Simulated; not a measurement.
A starting guess for PtSe₂:

```
CELL_PARAMETERS angstrom
      3.34780     0.00000     0.00000
     -1.67390     2.89928     0.00000
      0.00000     0.00000    13.02156
ATOMIC_POSITIONS crystal
  Pt 0.33333 0.66667 0.25000
  Pt 0.66667 0.33333 0.75000
  Se 0.33333 0.66667 0.62750
  Se 0.66667 0.33333 0.12750
  Se 0.66667 0.33333 0.37250
  Se 0.33333 0.66667 0.87250
```

### Question
What pressure and largest force component does PBE (plane waves, PAW) find here?

### Answer
10.9 GPa and 0.89 eV/Å.

### Question
Cell and atoms are relaxed under the start's symmetry. What changes?

### Answer
The volume grows by 5.2 % and the energy changes by -150 meV/atom; space group P6_3/mmc. Structure at the end of this first relaxation, on a coarse k-mesh:
```
CELL_PARAMETERS angstrom
      3.66080     0.00000     0.00000
     -1.83040     3.17035     0.00000
      0.00000     0.00000    11.45658
ATOMIC_POSITIONS crystal
  Pt 0.33333 0.66667 0.25000
  Pt 0.66667 0.33333 0.75000
  Se 0.33333 0.66667 0.62160
  Se 0.66667 0.33333 0.12160
  Se 0.66667 0.33333 0.37840
  Se 0.33333 0.66667 0.87840
```

The cell is a constructed one: a structure type filled with these elements; neither database checked (COD, Materials Project) lists it. COD files the formula under space group No. 164, so this cell is another polymorph or a model. Its standing as an ambient phase is unchecked. Symmetry was held in the PBE relaxation; whether a distortion lowers the energy is not shown. The run is not spin-polarised. A crystal of weakly bound layers computed without a dispersion correction: the cell and the soft elastic constants depend strongly on that. Scalar-relativistic: spin–orbit coupling is off unless named, which matters more the heavier the elements.

Potentials: the later of the program's two PAW sets.
